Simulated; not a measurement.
ZnInGaO$_{4}$:
```
CELL_PARAMETERS angstrom
      1.65755     0.95699     8.58412
     -1.65755     0.95699     8.58412
      0.00000    -1.91397     8.58412
ATOMIC_POSITIONS crystal
  Zn 0.21869 0.21869 0.21869
  In 0.00295 0.00295 0.00295
  Ga 0.78713 0.78713 0.78713
  O  0.29511 0.29511 0.29511
  O  0.71124 0.71124 0.71124
  O  0.12117 0.12117 0.12117
  O  0.86372 0.86372 0.86372
```

Relaxed with PBEsol.

### Question
Decompose the optical modes at the zone centre into irreducible representations, and say which are infrared and Raman allowed.

### Answer
Point group 3m: Γ_opt = 6A1 + 6E. Infrared: A1, E. Raman: A1, E.

### Question
Assign frequencies (DFPT, PBEsol in a plane-wave PAW code; without the LO–TO term).

### Answer
E 87, E 132, A1 185, A1 218, A1 322, E 341, E 362, E 413, A1 483, E 546, A1 574, A1 625 cm⁻¹.

Space group R3m. The PBEsol relaxation kept the symmetry of its start.

Potentials: the earlier of the program's two PAW sets. The files were generated under PBE; for other functionals the program regenerates the frozen cores, and for LDA and PBEsol the local potential too.
